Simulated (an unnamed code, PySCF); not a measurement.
Name substances whose values fall in all of these windows: dipole moment 1.1 to 1.7 D (CAM-B3LYP/def2-TZVPD, PySCF); atomisation energy De 240 to 360 kJ/mol (CCSD(T)/CBS(def2-TZVPPD,def2-QZVPPD), the unnamed code).

One answer among several that fit: 

```json
[
 {"substance": "GeI (SMILES [Ge][I], multiplicity 2)", "dipole moment": "1.44 D", "atomisation energy De": "299.0 kJ/mol", "conditions": "gas phase, geometry PBE0-D3(BJ)/def2-TZVP; geometry B3LYP-D3(BJ)/def2-TZVP (unnamed code). Frozen core, no spin-orbit coupling"},
 {"substance": "ClTe (SMILES Cl[Te], multiplicity 2)", "dipole moment": "1.66 D", "atomisation energy De": "265.4 kJ/mol", "conditions": "gas phase, geometry B3LYP-D3(BJ)/def2-TZVP; geometry B3LYP-D3(BJ)/def2-TZVP (unnamed code). Frozen core, no spin-orbit coupling"}
]
```

Stability and synthesis are not judged here.
